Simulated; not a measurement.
An input:

Input:
```yaml
crystal:
  lattice:
    - [1.438939218, 0.8307719448, 5.9119749972]
    - [-1.438939218, 0.8307719448, 5.9119749972]
    - [0.0, -1.6615438897, 5.9119749972]
  atoms:
    - { symbol: Cd, position: [0.5, 0.5, 0.5] }
    - { symbol: Si, position: [0.0, 0.0, 0.0] }
    - { symbol: N, position: [0.6142035682, 0.6142035682, 0.6142035682] }
    - { symbol: N, position: [0.3857964318, 0.3857964318, 0.3857964318] }
kpoints:
  mp_grid: { grid: [16, 16, 16] }
basis: { xc_grid: 2 }
hamiltonian:
  xc: lda
  pseudopotentials: { kind: paw }
scf:
  occupations: { method: gaussian, width: 0.05 }
relax:
  f_tol: 0.002
  max_steps: 60
  cell: { stress_tol: 0.03 }
output: { eigenvalues: true }
```

How many symmetry operations and irreducible k-points will the run report?

12 operations, 417 of 4096 k-points.

With a cutoff of 420 eV, how many plane waves at Γ?

817.

It took about 40 core-seconds (a rough figure) on shared server cores.

Space group R-3m. The start of the workflow was typed in or built on a structure type; neither database checked (COD, Materials Project) lists it. Whether it is the stable phase at ambient conditions was not checked. The LDA relaxation kept the symmetry of its start; whether a distortion lowers the energy is not shown.

Potentials: the later of the program's two PAW sets.

The program is a plane-wave DFT code.
